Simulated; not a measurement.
YN (rock salt), relaxed with r²SCAN (plane waves, PAW): a = b = c = 4.896 Å, α = β = γ = 90.00°.

| Quantity | Value |
|---|---|
| gap (eV) | 0.58 |
| ΔH_f (eV/atom) | -1.97 |
| B₀ by P(V) fit (GPa) | 169 |
| electron conductivity mass (mₑ) | 0.21 |

The same phase is relaxed and computed with PBE in the same code. What are the cell and these values now?

a = b = c = 4.9060 Å, α = β = γ = 90.00°.

- gap (eV) = 0.21
- ΔH_f (eV/atom) = -1.69
- B₀ by P(V) fit (GPa) = 159
- electron conductivity mass (mₑ) = 0.16

All cells were relaxed under the symmetry of their starts (and spin orders); stability against distortions was not tested throughout. Rows with no word on spin ran without spin polarisation. Spin–orbit coupling is left out wherever it is not named.

Potentials: the later of the program's two PAW sets.

The program is a plane-wave DFT code.

Formation energies count from the lowest solids of the elements computed at the same level, not from gases.
